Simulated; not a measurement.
PtSe2:
```yaml
crystal:
  lattice:
    - [1.84385, 1.06455, 5.57161]
    - [-1.84385, 1.06455, 5.57161]
    - [0.00000, -2.12909, 5.57161]
  atoms:
    - { symbol: Pt, position: [0.00058, 0.00058, 0.00058] }
    - { symbol: Se, position: [0.75343, 0.75343, 0.75343] }
    - { symbol: Se, position: [0.57929, 0.57929, 0.57929] }
```

Relaxed with PBE. Special points in fractions of this cell's reciprocal vectors: Γ (0.000, 0.000, 0.000); T (0.500, 0.500, 0.500); H2 (0.809, 0.191, 0.500); H0 (0.500, -0.191, 0.191); L (0.500, 0.000, 0.000); S0 (0.346, -0.346, 0.000); S2 (0.654, 0.000, 0.346); F (0.500, 0.000, 0.500).

Question: List the band energies nearest the Fermi level at these points for PBE in a plane-wave PAW code.

Answer: In eV from the Fermi level; about four levels below and three above (degenerate sets whole), none deeper than 8.9 eV; points with the same levels are listed once.

| k | below | above |
|---|---|---|
| Γ | -4.98 -4.98 -4.33 -4.33 -2.74 | 0.06 0.06 0.50 |
| T | -4.28 -4.28 -2.70 -2.19 | 0.30 0.30 0.53 0.53 |
| H2 | -3.31 -3.00 -2.89 -0.96 | 0.14 1.16 4.49 |
| L | -3.00 -2.43 -2.14 -1.50 | 0.60 0.94 3.25 |
| S0 | -3.23 -3.14 -3.04 -0.97 | 0.11 1.23 4.21 |
| F | -3.16 -2.74 -2.12 -1.92 | 0.28 1.59 3.92 |

Space group R3m. A made-up cell: these elements were put on the sites of a structure type; neither database checked (COD, Materials Project) lists it. COD files the formula under space group No. 164, so this cell is another polymorph or a model. Whether it is the stable phase at ambient conditions was not checked. The PBE relaxation kept the symmetry of its start; whether a distortion lowers the energy is not shown. The run is not spin-polarised. A crystal of weakly bound layers computed without a dispersion correction: the cell and the soft elastic constants depend strongly on that. Scalar-relativistic: spin–orbit coupling is off unless named, which matters more the heavier the elements.

Potentials: the later of the program's two PAW sets.
